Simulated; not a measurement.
Monolayer Nb₂F₂N (M2XT2 MXene (fcc sites)-type, P-3m1 in the vacuum cell, 5 atoms) under equal strain ε along x and y, atoms relaxed, PBE in a plane-wave PAW code. Strained cells keep size and symmetry, so buckling is not allowed; words on stability below refer to the unstrained layer.

| ε (%) | tension xx (N/m) |
|---|---|
| -4 | -12.19 |
| -2 | -5.21 |
| 0 | 0.00 |
| 2 | ? |
| 4 | 8.36 |

Task: Fit the shown tensions and predict the withheld one.

Result: A parabola gives σ = 0.18 + 255.4ε + (-1289)ε² N/m, whose slope estimates C11 + C12. At ε = 0.02 that is 4.77 N/m. The run itself gave 5.04 N/m.

The layer was typed in or built on a layer type; whether it exists free-standing was not checked. The cell was relaxed with PBE under the symmetry of its start; whether a distortion lowers the energy is not shown. The workflow began spin-polarised and lost its moments.

Potentials: the later of the program's two PAW sets.
